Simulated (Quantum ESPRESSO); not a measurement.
```
BaClF
1.0
    4.39622     0.00000     0.00000
    0.00000     4.39622     0.00000
    0.00000     0.00000     7.35378
Ba Cl F
2 2 2
Direct
  0.00000   0.50000   0.79372
  0.50000   0.00000   0.20628
  0.50000   0.00000   0.64573
  0.00000   0.50000   0.35427
  0.00000   0.00000   0.00000
  0.50000   0.50000   0.00000
```
The cell was made here from a computed Materials Project entry: strained by +1 % along the unique axis and by -0.5 % across it, atoms relaxed (PBE without dispersion, pw.x of a modified build of Quantum ESPRESSO, symmetry kept). The parent is BaClF in P4/nmm; whether this form has been observed was not checked. Stability against distortions was not tested.

A lattice sum over point charges, one formal value an element (Ba +2, Cl -1, F -1), with no Sternheimer factor, costs far less than a self-consistent run. Taken along the main axis of each site's self-consistent tensor, it gives:

```
site             V along that axis, point charges (a.u.)
---------------  ---------------------------------------
Ba (atoms 1, 2)                                   -0.001
Cl (atoms 3, 4)                                   -0.004
F (atoms 5, 6)                                     0.004
```

### Question
How do the values of a PBE PAW density (pw.x of Quantum ESPRESSO, JTH datasets) with the all-electron reconstruction of Petrilli and co-workers compare?

### Answer
```csv
site,"Vzz, PAW (a.u.)",PAW over point charges
Ba,-0.021,–
Cl,-0.129,32
F,0.041,9.3
```
  Cores are frozen. Against all-electron runs on small test molecules, this scheme's |Vzz| missed by −3 to −9 % on Cl, −6 to +4 % (−29 % in KF) on F. Ba had no test against all-electron runs. Spin–orbit coupling is left out, a limit on Ba.
